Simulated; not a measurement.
**Several inputs for LaAl3As2H6O14**

Cell: a structure deposited in the COD, ions relaxed with PBE at fixed cell.

Space group R-3m:H (No. 166); a = 7.0316, c = 16.5151 Å, γ = 120.00°.

```csv
site,Wyckoff,site symmetry,x,y,z
La,3a,-3m,0.0000,0.0000,0.0000
Al,9d,.2/m,0.8333,0.6667,0.1667
H,18h,.m,0.8684,0.1316,0.4511
As,6c,3m,0.0000,0.0000,0.3165
O13,6c,3m,0.0000,0.0000,0.5818
O15,18h,.m,0.8693,0.1307,0.2795
O21,18h,.m,0.7904,0.2096,0.4705
```

One atom of each set is listed; the run and its k-mesh use a cell of 26 atoms with edges of 6.84, 6.84, 6.84 Å.

Reference run. Level of theory: DFT, PBE, plane waves and PAW, scalar-relativistic, 420 eV cutoff, Γ-centred 4×4×4 k-points, Fermi–Dirac smearing 0.02 eV.

It gives V_zz (10²¹ V/m²) O13 13.01 (η 0.00), As -4.14 (η 0.00), H 2.77 (η 0.06), among others. Each of these runs changes the input as listed (caps on SCF iterations aside):

A. scf.occupations.method: fermi_dirac → gaussian; scf.occupations.width: 0.02 → 0.2; kpoints.mp_grid.grid: [4, 4, 4] → [2, 2, 2]; scf.occupations.width: 0.2 → not typed; scf.occupations.method: gaussian → tetrahedron_uncorrected
B. kpoints.mp_grid.grid: [4, 4, 4] → [5, 5, 5]

Problem. Which of these changes matter for the gradients?

Solution. 

```json
{"run": "A", "O13 V_zz (η)": "13.01 (0.00)", "As V_zz (η)": "-4.12 (0.00)", "H V_zz (η)": "2.77 (0.06)", "largest change of a gradient tensor, all atoms": "0.05", "note": "converged; mesh coarser than the reference's"}
{"run": "B", "O13 V_zz (η)": "13.01 (0.00)", "As V_zz (η)": "-4.14 (0.00)", "H V_zz (η)": "2.77 (0.06)", "largest change of a gradient tensor, all atoms": "0.00", "note": "converged"}
```

Run A moves them most, on La (V_zz from 0.17 to 0.22); against its own size the tensor moves most on As among sites above 0.3 (by 0.02, V_zz from -4.14 to -4.12).

In run A the shift comes from kpoints.mp_grid.grid: the other keys steer the path to self-consistency or leave the density as it is (the gap is far wider than the smearing).

On the reference run: At this cell the PBE pressure is 5 GPa, so with PBE the cell would grow if it were relaxed. Without spin–orbit coupling (the program notes it for La) the gradients can shift by some per cent, and by up to a factor of two, as the program warns. The entry's hydrogen positions were far off; the other atoms hardly move on relaxation.

Run times: 3 timed runs behind this (inputs of 26 atoms) needed 9.8 s to 1.8 min of wall time each, on one thread of Arm Neoverse V2. Launch command: `dft run input.yaml --threads 1 --pin off --max-ram 2560MiB --backend cpu --events-out ev --progress --plain --runs-dir out`. The hosts were shared, so the times are rough. The program was a development build.
